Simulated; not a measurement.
An input:

Input:
```yaml
crystal:
  lattice:
    - [1.8248838152, 1.053597162, 9.9912651741]
    - [-1.8248838152, 1.053597162, 9.9912651741]
    - [0.0, -2.1071943239, 9.9912651741]
  atoms:
    - { symbol: Ti, position: [0.6224872054, 0.6224872054, 0.6224872054] }
    - { symbol: Ti, position: [0.3775127946, 0.3775127946, 0.3775127946] }
    - { symbol: Te, position: [0.2288099782, 0.2288099782, 0.2288099782] }
    - { symbol: Te, position: [0.7711900218, 0.7711900218, 0.7711900218] }
    - { symbol: P, position: [0.0, 0.0, 0.0] }
kpoints:
  mp_grid: { grid: [13, 13, 13] }
hamiltonian:
  xc: r2scan
  pseudopotentials: { kind: paw }
scf:
  occupations: { method: gaussian, width: 0.05 }
relax:
  f_tol: 0.01
  max_steps: 60
  cell: { stress_tol: 0.008 }
output: { eigenvalues: true }
```

Question: How many symmetry operations and irreducible k-points will the run report?

Answer: 12 operations, 231 of 2197 k-points.

Question: With a cutoff of 500 eV, how many plane waves at Γ?

Answer: 2953.

It took roughly 7 core-minutes on shared server cores.

Space group R-3m. The first step of the workflow began from a Materials Project structure, measured or hypothetical; the Crystallography Open Database copy checked does not list it. Whether it is the stable phase at ambient conditions was not checked. Symmetry was held in the r²SCAN relaxation; its stability against distortions is not shown here. No spin polarisation was allowed. A crystal of weakly bound layers computed without a dispersion correction: the cell and the soft elastic constants depend strongly on that. Scalar-relativistic: spin–orbit coupling is off unless named, which matters more the heavier the elements.

Potentials: the later of the program's two PAW sets.

The program is a plane-wave DFT code.
